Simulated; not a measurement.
Input and command of a calculation (plane waves; scalar-relativistic PAW potentials unless the input names others):

```yaml
crystal:
  lattice:
    - [0.0, 5.216901, 5.216901]
    - [5.216901, 0.0, 5.216901]
    - [5.216901, 5.216901, 0.0]
  atoms:
    - { symbol: Cs, position: [0.75, 0.75, 0.75] }
    - { symbol: Cs, position: [0.25, 0.25, 0.25] }
    - { symbol: Ga, position: [0.0, 0.0, 0.0] }
    - { symbol: Ag, position: [0.5, 0.5, 0.5] }
    - { symbol: Cl, position: [0.767303, 0.232697, 0.232697] }
    - { symbol: Cl, position: [0.232697, 0.232697, 0.767303] }
    - { symbol: Cl, position: [0.232697, 0.767303, 0.767303] }
    - { symbol: Cl, position: [0.232697, 0.767303, 0.232697] }
    - { symbol: Cl, position: [0.767303, 0.232697, 0.767303] }
    - { symbol: Cl, position: [0.767303, 0.767303, 0.232697] }
basis:
  ecutwfc: "40 Ry/bohr"
kpoints:
  mp_grid: { grid: [6, 6, 6] }
hamiltonian:
  xc: pbesol
scf:
  occupations: { method: gaussian, width: 0.02 }
  max_iter: 75
output:
  forces: true
  eigenvalues: true
  stress: true
relax:
  adjacent_minimum: "off"
  f_tol: 0.005
  max_steps: 80
  cell: { stress_tol: 0.05 }
```

```bash
dft run input.yaml --threads 2 --pin off --max-ram 5120MiB --backend cpu --events-out ev --progress --plain --runs-dir out
```

**Question.** What will the program do with this input?

**Answer.** The program refuses it, because of a cutoff in the wrong unit (basis.ecutwfc: 420 → "40 Ry/bohr"). With the sound run's settings it is accepted.

Abridged log:
```
Error: YAML parse error: error: line 18 column 12: unknown unit factor `Ry/bohr`
  --> <input>:18:12
   |
16 |     - { symbol: Cl, position: [0.767303, 0.767303, 0.232697] }
17 | basis:
18 |   ecutwfc: "40 Ry/bohr"
   |            ^ unknown unit factor `Ry/bohr`
19 | kpoints:
20 |   mp_grid: { grid: [6, 6, 6] }
   |
```